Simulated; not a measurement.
Input and command of a calculation (plane waves; scalar-relativistic PAW potentials unless the input names others):

```yaml
crystal:
  lattice:
    - [1.6582396628, 0.9573851157, 5.0923594016]
    - [-1.6582396628, 0.9573851157, 5.0923594016]
    - [0.0, -1.9147702314, 5.0923594016]
  atoms:
    - { symbol: In, position: [1.89266e-05, 1.89266e-05, 1.89266e-05] }
    - { symbol: O, position: [0.259758781, 0.259758781, 0.259758781], spin: 0.54 }
    - { symbol: O, position: [0.4069222923, 0.4069222923, 0.4069222923], spin: 0.54 }
basis:
  ecutwfc: 420
kpoints:
  mp_grid: { grid: [12, 12, 12] }
hamiltonian:
  xc: pbe
scf:
  occupations: { method: gaussian, width: 0.02 }
  max_iter: 60
output:
  forces: true
  eigenvalues: true
  stress: true
magnetization:
  spin_polarized: true
total_charge: 10
```

```bash
dft run input.yaml --threads 1 --pin off --max-ram 2560MiB --backend cpu --events-out ev --progress --plain --runs-dir out
```

Abridged log:
```
Pseudopotentials: kind: paw
Pseudopotential: In, paw, valence charge 13, recommended cutoff 420 eV (normal)
Pseudopotential: O, paw, valence charge 6, recommended cutoff 420 eV (normal)
Functional definition: PBE
Crystal: 3 atoms, lattice volume = 48.507 Å³
Basis set: ecut = 420 eV, 947 PW (Γ), FFT grids on a1−a3, a2−a3, a3, exchange–correlation on 48×48×80 points (8 copies of the dense FFT grid, shifted against one another)
Bands: 13, of which v1, the nominal top of the filled ones, is band 8 counted from 1 (7 counted from 0)
Symmetry: 6 space group operations
Space group: R3m (ITA 160), of the structure as read, at distance tolerance 3.6e-5 Å
Magnetic group: BNS 160.65 (UNI 1295), of the structure as read, at distance tolerance 3.6e-5 Å
k-points: 189 of 1728 (time reversal used)
Initial density: superposition of atomic densities (chi_scale 0.1, normalization cell, long waves kept (reshape's long-wave potential 0.17 eV rms))
Starting moments: Σ|m| = 1.08 μB on 2 of 3 sites
Initial wavefunctions: pseudopotential atomic-orbital guess
Functional: x = pbe(κ = 0.804, μ = 0.21951497), c = pbe(β = 0.06672455)
SCF iter   1: F=—  HF=-6799.998055 eV  |F-HF|=—  |Δ(HF+E_count)|=         —  Δρ=3.30e-1 (↑3.30e-1 ↓3.17e-1) dr2=2.15e2  dr2_m=2.23e-1  M=0.486 μB ∫|m|=0.487 μB  β_m=0.30  ethr=3.10e-3  ⟨swp⟩=11.8  Hψ=53240  notcnv=0
SCF iter   2: F=—  HF=-6746.430553 eV  |F-HF|=—  |Δ(HF+E_count)|=    5.36e1  Δρ=2.32e-1 (↑2.32e-1 ↓2.32e-1) dr2=1.25e2  dr2_m=1.18e-1  M=1.000 μB ∫|m|=1.001 μB  β_m=1.00  ethr=3.10e-3  ⟨swp⟩=4.0  Hψ=17577  notcnv=0  defer=389
spin-set hold released at iteration 2 (site moments show no strong build): the magnetisation degrees of freedom join the quasi-Newton model from the next iteration; the mixer history was kept
SCF iter   3: F=—  HF=-6743.134035 eV  |F-HF|=—  |Δ(HF+E_count)|=    3.30e0  Δρ=6.72e-1 (↑6.72e-1 ↓6.50e-1) dr2=8.74e2  dr2_m=1.27e0  M=1.000 μB ∫|m|=1.111 μB  β_m=0.30  ethr=3.10e-3  ⟨swp⟩=5.0  Hψ=24326  notcnv=0  defer=294
SCF iter   4: F=—  HF=-6710.820589 eV  |F-HF|=—  |Δ(HF+E_count)|=    3.23e1  Δρ=1.56e-1 (↑1.55e-1 ↓1.56e-1) dr2=6.71e1  dr2_m=7.51e-2  M=1.000 μB ∫|m|=1.003 μB  β_m=0.32  ethr=3.10e-3  ⟨swp⟩=5.3  Hψ=25005  notcnv=0  defer=327
SCF iter   5: F=—  HF=-6704.349315 eV  |F-HF|=—  |Δ(HF+E_count)|=    6.47e0  Δρ=1.64e-1 (↑1.64e-1 ↓1.54e-1) dr2=5.86e1  dr2_m=4.78e-1  M=1.000 μB ∫|m|=1.006 μB  β_m=0.33  ethr=3.10e-3  ⟨swp⟩=4.3  Hψ=15924  notcnv=0  defer=294
SCF iter   6: F=—  HF=-6701.074788 eV  |F-HF|=—  |Δ(HF+E_count)|=    3.27e0  Δρ=1.61e-1 (↑1.61e-1 ↓1.49e-1) dr2=5.40e1  dr2_m=4.76e-1  M=1.000 μB ∫|m|=1.007 μB  β_m=0.28  ethr=3.10e-3  ⟨swp⟩=5.0  Hψ=14109  notcnv=0  defer=331
SCF iter   7: F=—  HF=-6694.344327 eV  |F-HF|=—  |Δ(HF+E_count)|=    6.73e0  Δρ=1.35e-1 (↑1.34e-1 ↓1.35e-1) dr2=4.16e1  dr2_m=5.82e-2  M=1.000 μB ∫|m|=1.005 μB  β_m=0.27  ethr=3.10e-3  ⟨swp⟩=3.4  Hψ=12777  notcnv=0  defer=335
SCF iter   8: F=—  HF=-6690.393806 eV  |F-HF|=—  |Δ(HF+E_count)|=    3.95e0  Δρ=1.24e-1 (↑1.21e-1 ↓1.24e-1) dr2=3.46e1  dr2_m=3.97e-2  M=1.000 μB ∫|m|=1.007 μB  β_m=0.63  ethr=3.10e-3  ⟨swp⟩=3.9  Hψ=11908  notcnv=0  defer=334
   ...
SCF iter  28: F=-6679.768482 eV  HF=-6679.768709 eV  |F-HF|=2.27e-4  |Δ(HF+E_count)|=   1.02e-2  Δρ=1.38e-3 (↑1.38e-3 ↓5.93e-4) dr2=5.18e-4  dr2_m=2.90e-4  M=1.000 μB ∫|m|=3.014 μB  β_m=0.84  ethr=2.01e-4  ⟨swp⟩=3.1  Hψ=7562  notcnv=0  defer=420
SCF iter  29: F=-6679.768356 eV  HF=-6679.768897 eV  |F-HF|=5.42e-4  |Δ(HF+E_count)|=   1.89e-4  Δρ=1.11e-3 (↑1.11e-3 ↓2.31e-4) dr2=6.46e-4  dr2_m=1.48e-4  M=1.000 μB ∫|m|=3.003 μB  β_m=0.92  ethr=3.45e-6  ⟨swp⟩=2.3  Hψ=8793  notcnv=0  defer=429
SCF iter  30: F=-6679.768639 eV  HF=-6679.768911 eV  |F-HF|=2.73e-4  |Δ(HF+E_count)|=   1.39e-5  Δρ=7.25e-4 (↑7.25e-4 ↓8.36e-5) dr2=3.11e-4  dr2_m=5.88e-5  M=1.000 μB ∫|m|=3.012 μB  β_m=0.82  ethr=3.45e-6  ⟨swp⟩=1.7  Hψ=5308  notcnv=0  defer=407
SCF iter  31: F=-6679.768858 eV  HF=-6679.768903 eV  |F-HF|=4.49e-5  |Δ(HF+E_count)|=   7.97e-6  Δρ=3.05e-4 (↑3.05e-4 ↓2.75e-5) dr2=5.20e-5  dr2_m=1.07e-5  M=1.000 μB ∫|m|=3.009 μB  β_m=0.90  ethr=2.07e-6  ⟨swp⟩=1.0  Hψ=4546  notcnv=0  defer=406
SCF iter  32: F=-6679.768899 eV  HF=-6679.768902 eV  |F-HF|=3.70e-6  |Δ(HF+E_count)|=   9.18e-7  Δρ=8.84e-5 (↑8.84e-5 ↓2.18e-5) dr2=4.37e-6  dr2_m=9.35e-7  M=1.000 μB ∫|m|=3.007 μB  β_m=0.79  ethr=3.47e-7  ⟨swp⟩=1.1  Hψ=4887  notcnv=0  defer=408
SCF iter  33: F=-6679.768894 eV  HF=-6679.768903 eV  |F-HF|=8.21e-6  |Δ(HF+E_count)|=   1.70e-7  Δρ=1.25e-4 (↑1.25e-4 ↓3.21e-6) dr2=9.32e-6  dr2_m=1.69e-6  M=1.000 μB ∫|m|=3.008 μB  β_m=0.79  ethr=2.91e-8  ⟨swp⟩=1.3  Hψ=4961  notcnv=0  defer=406
SCF iter  34: F=-6679.768902 eV  HF=-6679.768902 eV  |F-HF|=2.29e-7  |Δ(HF+E_count)|=   3.14e-7  Δρ=2.16e-5 (↑2.16e-5 ↓1.35e-6) dr2=2.62e-7  dr2_m=5.27e-8  M=1.000 μB ∫|m|=3.008 μB  β_m=0.87  ethr=2.91e-8  ⟨swp⟩=1.0  Hψ=4514  notcnv=0  defer=406
SCF iter  35: F=-6679.768902 eV  HF=-6679.768902 eV  |F-HF|=3.46e-10  |Δ(HF+E_count)|=   7.47e-9  Δρ=1.70e-6 (↑1.70e-6 ↓8.30e-7) dr2=7.76e-10  dr2_m=5.43e-10  M=1.000 μB ∫|m|=3.008 μB  ethr=6.67e-10  ⟨swp⟩=8.6  Hψ=34048  notcnv=0
SCF 1 converged in 35 iterations: F = -6679.768902 eV  dr2 = 7.76e-10
at 1 of the mixer's solves, the last at iteration 24, it left a direction of its history that read negative out of its fit and stepped the other way along it
SCF converged after 35 iterations
Magnetization: 1.0000 μB (8.0000 up, 7.0000 down)
Absolute magnetization: 3.0098 μB (∫|ρ↑−ρ↓|, with the PAW one-centre terms)
Spin contamination: 0.6076 ħ² per cell (⟨S²⟩ above its minimum at these occupations)
Per-site moments (μB) at R_I (Å): [(-0.98212900, 0.91585917), (0.95150090, 0.91593398), (0.94979457, 0.91585917)]
Free energy (F): -6679.768902 eV
Harris-Foulkes:  -6679.768902 eV  (|F-HF|=3.46e-10)
Internal energy: -6679.767870 eV  (E = F + TS)
E sigma→0 (E₀):  -6679.768386 eV
Entropy (-TS):   -0.001032 eV (-0.344 meV/atom)
Fermi energy:    -17.838338 eV
--- Forces (eV/Å), atoms counted from 1 ---
  atom   1  In     0.00000000     0.00000000    -0.24791904
  atom   2  O      0.00000000     0.00000000   -43.68596835
  atom   3  O      0.00000000     0.00000000    43.93392019
--- Stress (GPa, compression-positive) ---
       77.923984       0.000000       0.000000
        0.000000      77.923984       0.000000
        0.000000       0.000000    -187.644423
  P = ⅓ Tr σ = -10.5988 GPa (-105.988 kbar)
```

**Question.** What is wrong with this input?

**Answer.** The fault is a net charge on a solid that should be neutral, 10 electrons a cell too few, offset by a uniform background, so that energy and pressure hang on that convention (total_charge: not typed → 10, the first being the value of the sound run). Setting it back cures it. The run converged all the same, with a total energy on another zero, pressure -10.60 GPa (with the neutralising background of the charged cell), largest force 43.934 eV/Å, no gap on the mesh, so convergence alone doesn't show that an input is right. A reference run on usual settings, whose relaxation ended at this geometry, converged, and the end of its own relaxation has pressure 0.01 GPa, largest force 0.000 eV/Å, gap on the mesh 0.61 eV.

Time: 81 s on 1 thread of Intel(R) Xeon(R) Platinum 8375C CPU @ 2.90GHz (Ice Lake) (shared host), peak memory 0.59 GiB.